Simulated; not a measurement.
Co₂C in space group P-3m1 (No. 164; C on 1a, Co on 2d), r²SCAN in a plane-wave PAW code, all energies at zero smearing, with the estimated change up to a 700 eV cutoff added, with one set of potentials and settings (totals compare only within such a set). Cell of 3 atoms (1 C, 2 Co): -10513.615 eV.

```json
[
 {"element": "C", "reference phase": "P6_3/mmc, 4 atoms in the cell", "E (eV/atom)": "-251.6688"},
 {"element": "Co", "reference phase": "Fm-3m, 1 atoms in the cell, spin-polarised", "E (eV/atom)": "-5131.5563"}
]
```

Formation energy per atom, worked out: (-10513.615 − 1×(-251.6688) − 2×(-5131.5563))/3 = 0.389 eV/atom (38 kJ per mol of atoms), at 0 K, without zero-point energy or fitted corrections.

The cell is a constructed one: a structure type filled with these elements; neither database checked (COD, Materials Project) lists it. COD files the formula under space group No. 58. Whether it is the stable phase at ambient conditions was not checked. The cell was relaxed with r²SCAN under the symmetry of its start; its stability against distortions is not shown here. Magnetic state: ferromagnetic, chosen from 2 collinear starts compared on coarse meshes (ties went to the first, and starts can fall back to one state), not a proven ground state. Other orbital occupations within this spin state were not tried. The references are the lowest solids computed at this level, not always the standard phases.

Potentials: the earlier of the program's two PAW sets. The files were generated under PBE; for other functionals the program regenerates the frozen cores, and for LDA and PBEsol the local potential too.
